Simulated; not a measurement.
Bi2Te3 (R-3m), relaxed with r²SCAN (plane waves, PAW): a = b = 4.418 Å, c = 32.287 Å, α = β = 90.00°, γ = 120.00°.

```
Item            Value
--------------  -----
gap (eV)         0.87
ΔH_f (eV/atom)  -0.27
```

The same phase is relaxed and computed with PBE in the same code. What are the cell and these values now?

a = b = 4.4483 Å, c = 31.9433 Å, α = β = 90.00°, γ = 120.00°.

- gap (eV) = 0.50
- ΔH_f (eV/atom) = -0.24

Weakly bound layers, chains or molecules computed without a dispersion correction, so cells and soft constants are ill determined: Bi2Te3, R-3m (Bi on 6c, Te on 6c, Te on 3a) with r²SCAN; Bi2Te3, R-3m (Bi on 6c, Te on 6c, Te on 3a) with PBE. All cells were relaxed under the symmetry of their starts (and spin orders); stability against distortions was not tested throughout. Spin–orbit coupling is left out wherever it is not named.

Potentials: the later of the program's two PAW sets.

The program is a plane-wave DFT code.

Formation energies count from the lowest solids of the elements computed at the same level, not from gases.
